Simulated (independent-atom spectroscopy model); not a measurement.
## Sn: photoelectron survey

Material: Sn, density 7.31 g/cm³ (nominal value). Simulated survey. Each area is atoms × Dirac-Hartree-Slater cross section × dipole angular factor (unpolarised light) × TPP-2M mean free path, with flat transmission and tabulated elemental binding energies, so there are no chemical shifts. The TPP-2M gap parameter is set to 0, which shortens the paths if the solid is an insulator. At this photon energy non-dipole terms are ignored and TPP-2M is extrapolated. Listed are full shells bound by more than 14 eV, with kinetic energy above 150 eV and area above 1 % of the strongest (a doublet is listed only if both partners pass the cuts on binding and kinetic energy, and then whole if its stronger partner passes 1 %); Auger lines and the 2s levels of N, O and F are left out, and shallow levels are bands in real solids.

Input settings:

```yaml
task: "xps"
elements: ["Sn"]
counts: [1]
density: 7.31   # g/cm^3
photon_energy: 5414.7   # eV
source_analyser_angle: 54.7   # deg
valence_electrons: 4
tpp_gap_parameter: 0.0   # eV
```

Conditions: photon energy 5414.7 eV, 54.7° between source and analyser.

```
binding energy (eV)  assignment  relative intensity
               23.9    Sn 4d5/2                 2.0
               24.9    Sn 4d3/2                 1.5
               83.6       Sn 4p                10.8
              137.1       Sn 4s                 4.8
              484.9    Sn 3d5/2                14.4
              493.2    Sn 3d3/2                10.3
              714.6    Sn 3p3/2                35.5
              756.5    Sn 3p1/2                19.6
              884.7       Sn 3s                20.3
             3929.0    Sn 2p3/2               100.0
             4156.0    Sn 2p1/2                49.1
             4465.0       Sn 2s                26.7
```
